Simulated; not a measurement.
Here is the system:

C:
```yaml
crystal:
  lattice:
    - [1.25160, 0.72261, 6.21281]
    - [-1.25160, 0.72261, 6.21281]
    - [0.00000, -1.44522, 6.21281]
  atoms:
    - { symbol: C, position: [0.73567, 0.73567, 0.73567] }
    - { symbol: C, position: [0.81935, 0.81935, 0.81935] }
    - { symbol: C, position: [0.18065, 0.18065, 0.18065] }
    - { symbol: C, position: [0.26433, 0.26433, 0.26433] }
    - { symbol: C, position: [0.95879, 0.95879, 0.95879] }
    - { symbol: C, position: [0.04121, 0.04121, 0.04121] }
```

This is the PBEsol-relaxed structure. Cartesian axes are those of the cell as given.

### Question
All from PBEsol (plane waves, PAW), unless another level is named. Give the hole effective mass, band 1 of 2 at the edge.

### Answer
0.65 along x, 0.68 along z (mₑ).

### Question
Next, the electron effective mass?

### Answer
0.21, 0.95, 2.7 mₑ (principal values).

### Question
Predict the smallest direct gap on the standard path.

### Answer
5.14 eV.

### Question
Next, the conduction-band minimum?

### Answer
off the standard path, at k = (-0.188, 0.445, 0.445).

### Question
Give the valence-band maximum.

### Answer
at Γ.

Space group R-3m. The start of the workflow was typed in or built on a structure type; the Crystallography Open Database files this formula in space group No. 166, but the cells were not matched. It is not the phase usual at ambient conditions (space group No. 194, 227). The cell was relaxed with PBEsol under the symmetry of its start; of distortions, only those at the zone centre were tested.

Potentials: the later of the program's two PAW sets.
